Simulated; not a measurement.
Starting cell, VN (rock salt):

```xyz
2
Lattice="0.0000 2.0514 2.0514 2.0514 0.0000 2.0514 2.0514 2.0514 0.0000" Properties=species:S:1:pos:R:3 pbc="T T T"
N      0.0000     0.0000     0.0000
V      2.0514     2.0514     2.0514
```

In each cell atom 2 (V, nearest neighbour N at 2.051 Å; its periodic images, 2.9 Å or more away, move with it) moves by s·(0.707, 0.707, 0.000) (along Cartesian [110]), the rest being held.

These are r2SCAN (plane waves to 500 eV, PAW, scalar-relativistic) values and carry that method's errors. k mesh 16×16×16 (Γ-centred), Fermi-Dirac smearing 0.05 eV. Energies are smeared free energies. With partly filled bands, energies and forces of such displacements shift with the k mesh and the smearing. On this mesh the relaxed cell isn't quite at rest: it carries a pressure of -0.7 GPa (compression positive) at the zero of the scan. Relaxed VN ends ferromagnetic. VN was relaxed with its symmetry unable to fall. The magnetic order is the one the run started from; other orders were not tried. ΔE is measured from the undisplaced structure. The last digit holds for this mesh only.

```json
[
 {"s (Å)": "-0.410", "ΔE (meV/cell)": "withheld"},
 {"s (Å)": "-0.328", "ΔE (meV/cell)": "422.2"},
 {"s (Å)": "-0.246", "ΔE (meV/cell)": "221.7"},
 {"s (Å)": "-0.164", "ΔE (meV/cell)": "89.1"},
 {"s (Å)": "-0.082", "ΔE (meV/cell)": "19.9"},
 {"s (Å)": "0.000", "ΔE (meV/cell)": "0.0"},
 {"s (Å)": "0.082", "ΔE (meV/cell)": "19.9"},
 {"s (Å)": "0.164", "ΔE (meV/cell)": "89.1"},
 {"s (Å)": "0.246", "ΔE (meV/cell)": "221.7"},
 {"s (Å)": "0.328", "ΔE (meV/cell)": "422.2"},
 {"s (Å)": "0.410", "ΔE (meV/cell)": "withheld"}
]
```

Question: Fit an even polynomial form (powers 2, 4, 6) to the given rows and predict ΔE at s = -0.410.

Answer: Least squares on the 9 given rows: ΔE = (2914)·s² + (16280)·s⁴ + (-64020)·s⁶, in meV/cell with s in Å; root-mean-square residual 0.22 meV/cell. At -0.410 the fit gives 645.8 meV/cell; the calculation gives 696.5 meV/cell, so the extrapolation is off by -50.7 (-7.3 %). The quadratic term alone would give 489.8 meV/cell.

(For displaced atoms, the force is minus the slope of the energy, and its curvature is a force constant, which sets phonon frequencies.)
